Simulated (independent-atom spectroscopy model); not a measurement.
Calculated for a thin film: kinematic factor at the mean atomic weight, Rutherford cross section in the laboratory frame with L'Ecuyer screening, area = atoms × cross section. Energy loss, isotope splitting and nuclear resonances are left out, resolution is ideal, and atoms about as light as the ion give no peak. Conditions: 2 MeV ⁴He ions, scattering angle 120°.

Problem. Which composition gives this spectrum?

```
energy (keV)  relative intensity
        1664                21.4
        1780                48.1
        1854               100.0
```

In this model the signal per atom, relative to the largest, is 0.214 for the peak at 1664, 0.481 for the peak at 1780, 1.00 for the peak at 1854.

A. Tb₂Zn₂Rh₃
B. TbZnRh
C. Tb₂Zn₃Rh₃
D. Tb₂Zn₂Rh

Solution. B. Assignments: 1664 Zn, 1780 Rh, 1854 Tb. Intensity over signal per atom gives Zn 21.4/0.214 ≈ 100, Rh 48.1/0.481 ≈ 100, Tb 100.0/1.00 ≈ 100, in the ratio 1 : 1 : 1.
